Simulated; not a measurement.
Q: Free-standing sheets of ISi, capped honeycomb (chair)-type layer and MoGe2N4, MA2Z4 (prismatic core, outer Z over the empty site)-type layer are relaxed with r²SCAN+D4 in a plane-wave PAW code, and their levels computed with HSE06. Aligned at the vacuum level, what band offsets and what type of junction result?

A: ISi: VBM -5.17, CBM -3.75 eV; MoGe2N4: VBM -5.90, CBM -4.45 eV. Valence offset 0.73 eV (ISi higher), conduction offset 0.70 eV (MoGe2N4 lower): type II (staggered).

Mismatch of the primitive lattice constants: 4.020 against 2.993 Å, 34.3 %.

Natural alignment of Kohn–Sham levels: no interface dipole, strain or quasiparticle shift.

All cells were relaxed under the symmetry of their starts (and spin orders); stability against distortions was not tested throughout. Rows with no word on spin ran without spin polarisation. Spin–orbit coupling is left out wherever it is not named. Constructed layers (a layer type filled with these elements): ISi, capped honeycomb (chair)-type layer; MoGe2N4, MA2Z4 (prismatic core, outer Z over the empty site)-type layer.

Potentials: the later of the program's two PAW sets.

Edges and masses are those of Kohn–Sham bands, whose gap is no quasiparticle gap.
